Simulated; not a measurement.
Relaxed-ion elastic tensor of ZrO₂ in space group P2_1/c (No. 14; Zr on 4e, O on 4e, O on 4e) in GPa (Voigt order), DFT-PBEsol with PAW potentials; density 5.87 g/cm³, 11.63 Å³ per atom.

```
      1     2     3     4     5     6
-  ----  ----  ----  ----  ----  ----
1   305   169  87.8   0.0  48.6   0.0
2   169   397   153   0.0  -5.1   0.0
3  87.8   153   243   0.0  14.9   0.0
4   0.0   0.0   0.0  85.8   0.0  -9.4
5  48.6  -5.1  14.9   0.0  86.2   0.0
6   0.0   0.0   0.0  -9.4   0.0   130
```

**Question.** Is the crystal mechanically stable?

**Answer.** Yes: the smallest eigenvalue of C is 66.9 GPa.

**Question.** Work out the Voigt, Reuss and Hill averages.

**Answer.** K_V = 196, K_R = 168, K_H = 182; G_V = 96.1, G_R = 85.7, G_H = 90.9 GPa.

**Question.** Give Young's modulus, Poisson's ratio, Pugh's ratio and the universal anisotropy index.

**Answer.** E = 9KG/(3K + G) = 234 GPa; ν = 0.29; K/G = 2.00 (ductile by the Pugh limit of 1.75); A_U = 5G_V/G_R + K_V/K_R − 6 = 0.77.

**Question.** Estimate the sound speeds and the Debye temperature.

**Answer.** v_l = √((K + 4G/3)/ρ) = 7190 m/s, v_t = √(G/ρ) = 3940 m/s, mean 4390 m/s; Θ = (h/k)(3n/4πV)^(1/3) v_m = 577 K.

**Question.** Solve the Christoffel equation for the three sound speeds along x, y, z.

**Answer.** Eigenvalues of C_ijkl n_j n_l equal ρv². In km/s, slowest first: x 3.60, 4.71, 7.33; y 3.78, 4.74, 8.22; z 3.80, 3.83, 6.46.

**Question.** How much does each axis shrink under pressure?

**Answer.** Linear compressibilities β_i = Σ_j S_ij (j = 1 to 3): x 2.6, y 0.15, z 3.2 per TPa.

The PBEsol relaxation kept the symmetry of its start; phonons on a q-mesh show no instability. No spin polarisation was allowed.

Potentials: the earlier of the program's two PAW sets. The files were generated under PBE; for other functionals the program regenerates the frozen cores, and for LDA and PBEsol the local potential too.
